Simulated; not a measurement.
Here is the system:

ZrO$_{2}$:
```xyz
12
Lattice="5.2566 0.0000 0.0000 0.0000 5.0500 0.0000 0.0000 0.0000 5.0703" Properties=species:S:1:pos:R:3 pbc="T T T"
Zr     0.1648     1.3495     1.2540
Zr     5.0918     3.7006     3.7891
Zr     2.7931     3.7006     1.2540
Zr     2.4635     1.3495     3.7891
O      1.9300     0.3537     0.5510
O      3.3266     4.6963     3.0862
O      4.5583     4.6963     0.5510
O      0.6983     0.3537     3.0862
O      1.2198     2.7179     0.0000
O      4.0368     2.3322     2.5352
O      3.8481     2.3322     0.0000
O      1.4085     2.7179     2.5352
```

This is the PBEsol-relaxed structure. x, y and z are the axes in which the lattice vectors are written.

**Question.** All from DFT-PBEsol with PAW potentials, unless another level is named. Give the band gap.

**Answer.** 3.86 eV (indirect).

**Question.** Predict the HSE06 gap on the PBEsol cell.

**Answer.** 5.54 eV.

**Question.** And the hole effective mass?

**Answer.** 1.0 along x, 1.9 along z (mₑ).

**Question.** What about the electron effective mass?

**Answer.** 1.2, 2.1, 3.3 mₑ (principal values).

**Question.** What about the valence-band maximum?

**Answer.** at Γ.

Space group Pca2_1. Symmetry was held in the PBEsol relaxation. The run is not spin-polarised. Spin–orbit coupling is left out wherever it is not named.

Potentials: the later of the program's two PAW sets.
